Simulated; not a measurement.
MgCdS2 as one 4-atom ordering (R-3m) on the rocksalt lattice, relaxed with r2SCAN: 11 runs, each a construction of maximally localised Wannier functions. It is trigonal, R-3m (No. 166); a = 3.774 Å, c = 18.505 Å in the conventional setting, 19.02 Å³ an atom. Mg is surrounded by 6 S at 2.63 Å; Cd is surrounded by 6 S at 2.71 Å; S is surrounded by 3 Mg at 2.63 Å and 3 Cd at 2.71 Å. The cell comes from a prototype generator: it can be a known phase or a hypothetical one. Spin polarisation is off.

```
Mg Cd S
1.0
     1.88678    1.08933    6.16825
    -1.88678    1.08933    6.16825
     0.00000   -2.17866    6.16825
Mg Cd S
1 1 2
Direct
  0.00000 0.00000 0.00000
  0.50000 0.50000 0.50000
  0.25411 0.25411 0.25411
  0.74589 0.74589 0.74589
```

Windows count from the top of the filled bands; a dash means that no such window was set (without an outer window there is no disentanglement). Rows marked drawn have settings drawn at random (some not listed).

```tsv
functional	SCF mesh	trial orbitals	functions	mesh	window (eV)	frozen (eV)	settings	Ω total (Å²)	Ω invariant (Å²)	largest spread (Å²)	least projectability	interpolation miss of the model's filled bands (eV, to the nearest computed level)
PBE	6×6×6	S s, S p	8	6×6×6	–	–	chosen	15.46	13.72	2.14	0.80	0.040
PBE	6×6×6	S s, S p	8	4×4×4	–	–	chosen	14.41	12.61	2.03	0.80	0.124
PBE	6×6×6	S s, S p	8	8×8×8	–	–	chosen	15.86	14.16	2.18	0.80	0.016
PBE	6×6×6	S p	6	6×6×6	–	–	chosen	14.94	14.73	2.58	0.77	0.040
PBE	6×6×6	Cd d, S p	11	6×6×6	–	–	chosen	16.53	16.07	2.27	0.78	0.045
PBE	6×6×6	Cd d	5	6×6×6	–	–	chosen	5.13	5.09	1.46	0.81	0.003
r2SCAN	6×6×6	S s, S p	8	6×6×6	–	–	chosen	14.77	13.05	2.05	0.80	0.027
r2SCAN	6×6×6	Cd d, S p	11	6×6×6	–	–	chosen	15.87	15.48	2.16	0.80	0.029
HSE06	6×6×6	S s, S p	8	6×6×6	–	–	chosen	14.61	12.87	2.04	0.79	–
PBE	6×6×6	Cd d, S p	11	7×7×7	–	–	drawn	16.76	16.31	2.29	0.78	0.026
PBE	6×6×6	S s, S p (loose tolerance)	8	6×6×6	–	–	drawn	15.46	13.72	2.14	0.80	0.040
```

A dash in the last column means that the miss wasn't evaluated.

For S s, S p with PBE the spread goes 14.41 Å² (4×4×4), 15.46 Å² (6×6×6), 15.86 Å² (8×8×8): finite differences on a coarse mesh understate it.

Spin-orbit coupling is left out.

Cost: 11 timed runs behind this (inputs of 4 atoms) needed 2.5 s to 6.5 min of wall time each (median 4.1 s), on 4 threads of Arm Neoverse V1. Launch command: `dft run input.yaml --threads 4 --pin off --max-ram 3686MiB --backend cpu --events-out ev --progress --plain --runs-dir out`. The hosts were shared with other jobs. The program was a development build.
